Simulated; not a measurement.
Task: CaI2 (CdI2 type, space group No. 164) is relaxed with the unnamed program at the PBE level (PAW). What lattice parameters of the conventional cell result?

Result: a = 4.544 Å, c = 7.869 Å.

Task: Give the free coordinates with the occupied sites.

Result: In one choice of origin and axes:

```csv
atom,site,symmetry,x,y,z
Ca,1a,-3m.,0.0000,0.0000,0.0000
I,2d,3m.,0.3333,0.6667,0.2241
```

Task: Is it a metal or does it have a gap at this level?

Result: A gap of 3.90 eV, indirect.

Space group P-3m1 (CdI2 type). The first step of the workflow began from a Materials Project structure, measured or hypothetical; the Crystallography Open Database files this formula in space group No. 164, but the cells were not matched. Whether it is the stable phase at ambient conditions was not checked. The cell was relaxed with PBE under the symmetry of its start; whether a distortion lowers the energy is not shown. The volume lies over 15 % above that of the usual cell of this phase: another minimum, or an error of the functional. A crystal of weakly bound layers computed without a dispersion correction: the cell and the soft elastic constants depend strongly on that. Scalar-relativistic: spin–orbit coupling is off unless named, which matters more the heavier the elements.

Potentials: the later of the program's two PAW sets.
